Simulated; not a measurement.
The slice is one period of a {100} plane through atoms; its size isn't given.

Computed with PBEsol (plane waves to 420 eV, PAW, scalar-relativistic). Near the nuclei the fields are pseudised (PAW); where an atom keeps semicore shells as valence, they peak there.

```
|**########**++==::..          ..::==++**########|
|##########**++--::..          ..::--++**########|
|########**++==--::..............::--==++**######|
|######****++==--::::::::::::::::::--==++****####|
|******++++==--::::::::------::::::::--==++++****|
|++++++====--::::----==========----::::--====++++|
|====------::::--====++++++++++====--::::------==|
|::::::::::::--====++****##****++====--::::::::::|
|........::::--==++**##%%%%%%##**++==--::::......|
|      ..::::==++**##%%@@@@@@%%##**++==::::..    |
|      ..::--==++**%%@@@@@@@@@@%%**++==--::..    |
|      ..::--==++##%%@@@@@@@@@@%%##++==--::..    |
|      ..::--==++**%%@@@@@@@@@@%%**++==--::..    |
|      ..::::==++**##%%@@@@@@%%##**++==::::..    |
|........::::--==++**##%%%%%%##**++==--::::......|
|::::::::::::--====++****##****++====--::::::::::|
|====------::::--====++++++++++====--::::------==|
|++++++====--::::----==========----::::--====++++|
|******++++==--::::::::------::::::::--==++++****|
|######****++==--::::::::::::::::::--==++****####|
|########**++==--::..............::--==++**######|
|##########**++--::..          ..::--++**########|
|**########**++==::..          ..::==++**########|
|****######**++==::..          ..::==++**######**|
```
Scale: ten equal steps from -1.25 (start of ' ') to 0.88 (end of '@'), in the order ' .:-=+*#%@'. Values: log₁₀ of the valence density in e/Å³. The map has 24 points along u (two characters each, u = 0 at the left) and 24 along v (v = 0 in the bottom row). The scale is logarithmic, as a density can span decades between atoms and voids.

```
|xxxx99962000000026999xxx|
|xxx9998410000000148999xx|
|xx999962000111000269999x|
|999997310023432001379999|
|999974101246664210147999|
|998631012578887521013689|
|664210135789998753101246|
|221001258999999985210012|
|00000257999xxx9997520000|
|0000247899xxxxx998742000|
|000136899xxxxxxx99863100|
|000146899xxxxxxx99864100|
|000136899xxxxxxx99863100|
|0000247899xxxxx998742000|
|00000257999xxx9997520000|
|221001258999999985210012|
|664210135789998753101246|
|998631012578887521013689|
|999974101246664210147999|
|999997310023432001379999|
|xx999962000111000269999x|
|xxx9998410000000148999xx|
|xxxx99962000000026999xxx|
|xxxx99962000000026999xxx|
```
Scale: ten equal steps from 0.03 (start of '0') to 0.86 (end of '9'), in the order '0123456789'. Values: electron localisation function (ELF). The map has 24 points along u (one character each, u = 0 at the left) and 24 along v (v = 0 in the bottom row). Points within 0.5 Å of a nucleus are blanked (x), as the pseudised field means little there.

Which relaxed crystal do these maps come from?
A. SrO (rock salt)
B. hypothetical CrGe (rock salt)
C. hypothetical YSi (rock salt)

A, SrO (rock salt). Atoms on the slice: O at (0.50, 0.50); Sr at (0.00, 0.00)

All were relaxed with their symmetry unable to fall. CrGe was placed on the rocksalt prototype; in this space group it isn't among the measured cells at hand, so it is a hypothetical phase, unless it forms under other conditions. Relaxed CrGe ends ferromagnetic. YSi is run without spin polarisation. YSi was placed on the rocksalt prototype; in this space group it isn't among the measured cells at hand, so it is a hypothetical phase, unless it forms under other conditions. Other magnetic orders were not checked, so this need not be the ground state. (This holds for the magnetic or f-shell members.)
